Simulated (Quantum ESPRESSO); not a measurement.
**How field gradients follow strain in BN (F-43m)**

```xyz
2
Lattice="0.0000 1.8130 1.8130 1.8130 0.0000 1.8130 1.8130 1.8130 0.0000" Properties=species:S:1:pos:R:3 pbc="T T T"
B      0.0000     0.0000     0.0000
N      2.7195     2.7195     2.7195
```
The cell was made here from a computed Materials Project entry: atoms relaxed in the unchanged cell (PBE without dispersion, pw.x of a modified build of Quantum ESPRESSO, symmetry kept). The parent is BN in F-43m. Stability against distortions was not tested.

The last row's change in full: strained by +2 % along the cube axis and by -1 % across it, atoms relaxed (PBE, pw.x of Quantum ESPRESSO); the other rows go along the same path.

Method: field gradients by PBE PAW (JTH datasets; density from pw.x of Quantum ESPRESSO, gradients reconstructed from it by a script), 25 Ha, k-mesh 11×11×11 through Γ. Values are those of the named site's first atom. Cores are frozen. Against all-electron runs on small test molecules, this scheme's |Vzz| missed by +19 % on B, under 1 % on N.

```tsv
axial strain (%)	Vzz B (a.u.)	Vzz N (a.u.)
-2	0.011	-0.048
-1	0.006	-0.025
0	0.000	0.000
+1	-0.005	0.025
+2	-0.011	0.052
```

As single numbers, gradients under 0.02 a.u. lie near what cutoff and mesh leave (some 0.003 a.u. in our sweeps); these rows share cutoff and mesh counts, so their differences are steadier.
